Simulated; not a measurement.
Structure search for GaO4

Level of theory: DFT PBE, scalar-relativistic, plane waves, PAW. Settings: cutoff 420 eV, Γ-centred meshes spaced at most about 0.3 Å⁻¹, and about 0.25 Å⁻¹ or finer for metals (2π included), Gaussian smearing. Spin is collinear in cells that carry moments; the others ran without spin or lost their moments.

The zero of energy is the elements' standard structures at the same level (O₂ as a molecule); no fitted shifts are applied.

Temperature and zero-point effects are left out. Larger cells and other orderings weren't all tried, so the list isn't exhaustive. Weakly bound directions are ill-defined at this level, which has no dispersion term (I4/mmm, P-43m, P4/mmm), and this can change margins and order among such cells. In Pm-3m at 9.1 Å³/atom, F-43m an odd number of electrons in the primitive cell allows no gap without spin; a larger cell or a magnetic state could open one. A magnetic state wasn't ruled out in cells without spin, among them Pm-3m at 9.1 Å³/atom, F-43m. The magnetic state reached may not be the lowest.

Invented guesses were relaxed alike, and ends that match in structure, energy and magnetic state were merged. ΔE counts from the first row. Coordination counts O atoms around Ga (those within 1.25 times the shortest such distance or 1.15 times the sum of covalent radii, 1.27 where that leaves under three; a plus sign parts nearer from farther groups; the shortest distance is added where it exceeds 1.18 times the sum of covalent radii). The ends were matched against large subsets of the Crystallography Open Database and the Materials Project, so a missing match doesn't prove that a structure is unreported.

| # | reached from | type and space group | atoms | Å³/atom | coordination | ΔE (meV/atom) | gap on mesh (eV) | moments | in databases |
| --- | --- | --- | --- | --- | --- | --- | --- | --- | --- |
| 1 | random cell | Pm-3m (No. 221) | 5 | 11.9 | Ga 6 | 0 | 0.00 | parallel, 1.2 μB | no match |
| 2 | PbF4 type (I4/mmm) | I4/mmm (No. 139) | 5 | 10.9 | Ga 6 | 18 | 0.00 | parallel, 1.1 μB | no match |
| 3 | NiHg4 type (Im-3m) | Im-3m (No. 229) | 5 | 11.0 | Ga 8 | 83 | 0.00 | parallel, 1.2 μB | no match |
| 4 | SnI4 type (P-43m) | P-43m (No. 215) | 5 | 12.7 | Ga 4 | 199 | 0.00 | parallel, 1.1 μB | no match |
| 5 | random cell | Pm-3m (No. 221) | 5 | 9.1 | Ga 12+8 from 2.5 Å | 434 | 0.00 | none | no match |
| 6 | random cell | P4/mmm (No. 123) | 5 | 17.8 | Ga 2 | 653 | 0.00 | parallel, 1.2 μB | no match |
| 7 | random cell | F-43m (No. 216) | 5 | 10.5 | Ga 12 from 2.5 Å | 694 | 0.00 | none | no match |

The lowest: Space group Pm-3m (No. 221), cubic, a = 3.901 Å. Ga is surrounded by 6 O at 1.95 Å; O on a site of symmetry m-3m is surrounded by 12 O at 2.76 Å (long against the sum of covalent radii); O on a site of symmetry 4/mmm is surrounded by 2 Ga at 1.95 Å and 12 O at 2.76 Å. Its energy over the elements is +0.36 eV/atom. A positive value: parting into the elements would lower its energy. An observed structure of this formula, if there is one, may be missing.

```xyz
5
Lattice="3.9006 0.0000 0.0000 0.0000 3.9006 0.0000 0.0000 0.0000 3.9006" Properties=species:S:1:pos:R:3 pbc="T T T"
Ga    0.0000    0.0000    0.0000
O     1.9503    1.9503    1.9503
O     1.9503    0.0000    0.0000
O     0.0000    1.9503    0.0000
O     0.0000    0.0000    1.9503
```

The second: Space group I4/mmm (No. 139), tetragonal, a = 3.961 Å, c = 6.944 Å. Around Ga lie 6 O at 1.98 Å; around O on a site of symmetry 4mm lies 1 Ga at 1.98 Å; O on a site of symmetry mmm has 2 Ga at 1.98 Å. Counting O atoms around Ga, the first and the second both have Ga 6. Cells relaxed within their symmetry can be saddle points.

```xyz
5
Lattice="-1.9804 1.9804 3.4720 1.9804 -1.9804 3.4720 1.9804 1.9804 -3.4720" Properties=species:S:1:pos:R:3 pbc="T T T"
Ga    0.0000    0.0000    0.0000
O     0.0000    0.0000    4.9680
O     0.0000    1.9804    0.0000
O     1.9804    0.0000    0.0000
O     0.0000    0.0000    1.9761
```

Some structure types and database cells were kept out of the candidates from the start, so a known form may be missing.
